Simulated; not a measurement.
The cell whose phonons are given is a generated cell of Nb: the first start was made by placing the elements on the sites of a structure type, and the end was not matched to a known phase here, so it may be hypothetical. Known forms of Nb include space group No. 229.

Phonons of a relaxed structure of Nb by density-functional perturbation theory (low response-accuracy setting, no LO–TO term) at Γ and zone-boundary points with q components 0 or ½ of the primitive reciprocal vectors. Computed with PBEsol (plane waves to 420 eV, PAW, scalar-relativistic). Γ-centred k-mesh 12×12×18, Fermi–Dirac smearing 0.05 eV. The values are rounded to 5 cm⁻¹; in metals and narrow-gap cells they move by 10 % and more with mesh and smearing.

```
Nb
1.0
    4.82933     0.00000     0.00000
   -2.41467     4.18232     0.00000
    0.00000     0.00000     2.65032
Nb
3
Direct
  0.00000   0.00000   0.00000
  0.33333   0.66667   0.50000
  0.66667   0.33333   0.50000
```

Space group P6/mmm (No. 191).

### Question
Are there soft modes? Where, and how strong?

### Answer
It is dynamically unstable: imaginary modes at Γ (175i cm⁻¹), M (½, 0, 0) (145i cm⁻¹).

### Question
Give the phonon wavenumbers.

### Answer
```json
[
 {"q": "Γ", "wavenumbers (cm⁻¹; i marks imaginary)": "175i, 0 (×3), 75, 190 (×2), 200 (×2)"},
 {"q": "M (½, 0, 0)", "wavenumbers (cm⁻¹; i marks imaginary)": "145i, 85i, 80, 85, 95, 150, 175 (×2), 220"},
 {"q": "A (0, 0, ½)", "wavenumbers (cm⁻¹; i marks imaginary)": "35 (×2), 170 (×2), 200 (×2), 240, 245 (×2)"},
 {"q": "L (½, 0, ½)", "wavenumbers (cm⁻¹; i marks imaginary)": "80, 90, 135, 170, 185, 195, 230 (×2), 235"}
]
```

### Question
The atoms are displaced along the most unstable mode at Γ (largest move 0.15 Å) and cell and atoms are relaxed. What results?

### Answer
The pattern moves Nb by 1.00 (largest amplitude of each element, relative to the largest of all) and lowers the symmetry to P-3m1 (No. 164) in a cell of 3 atoms. On relaxation it does not go back: it reaches Im-3m (No. 229), bcc (W type), 0.21 eV/atom below the parent; volume -1.9 %.

```cif
data_Nb2
_chemical_formula_sum 'Nb2'
_space_group_name_H-M_alt 'Im-3m'
_space_group_IT_number 229
_space_group_name_Hall '-I 4 2 3'
_cell_length_a 3.27123
_cell_length_b 3.27123
_cell_length_c 3.27123
_cell_angle_alpha 90.000
_cell_angle_beta 90.000
_cell_angle_gamma 90.000
loop_
_atom_site_label
_atom_site_type_symbol
_atom_site_symmetry_multiplicity
_atom_site_Wyckoff_symbol
_atom_site_fract_x
_atom_site_fract_y
_atom_site_fract_z
_atom_site_occupancy
Nb1 Nb 2 a 0.00000 0.00000 0.00000 1
```
(The calculation used a cell of 1 atom; values per cell refer to that cell.)

### Question
The atoms are displaced along the most unstable mode at M (½, 0, 0) (largest move 0.15 Å) and cell and atoms are relaxed. What results?

### Answer
The pattern moves Nb by 1.00 (largest amplitude of each element, relative to the largest of all) and lowers the symmetry to Pmmn (No. 59) in a cell of 6 atoms. On relaxation it does not go back: it reaches Pmmn (No. 59), 0.12 eV/atom below the parent; volume -0.9 %.

```cif
data_Nb6
_chemical_formula_sum 'Nb6'
_space_group_name_H-M_alt 'Pmmn :1'
_space_group_IT_number 59
_space_group_name_Hall 'P 2 2ab -1ab'
_cell_length_a 4.69777
_cell_length_b 8.25270
_cell_length_c 2.73635
_cell_angle_alpha 90.000
_cell_angle_beta 90.000
_cell_angle_gamma 90.000
loop_
_space_group_symop_operation_xyz
  'x, y, z'
  '-x, -y, z'
  'x+1/2, -y+1/2, -z'
  '-x+1/2, y+1/2, -z'
  '-x+1/2, -y+1/2, -z'
  'x+1/2, y+1/2, -z'
  '-x, y, z'
  'x, -y, z'
loop_
_atom_site_label
_atom_site_type_symbol
_atom_site_symmetry_multiplicity
_atom_site_Wyckoff_symbol
_atom_site_fract_x
_atom_site_fract_y
_atom_site_fract_z
_atom_site_occupancy
Nb1 Nb 2 a 0.00000 0.00000 0.98660 1
Nb2 Nb 4 e 0.00000 0.32895 0.64317 1
```

No spin polarisation in the result.
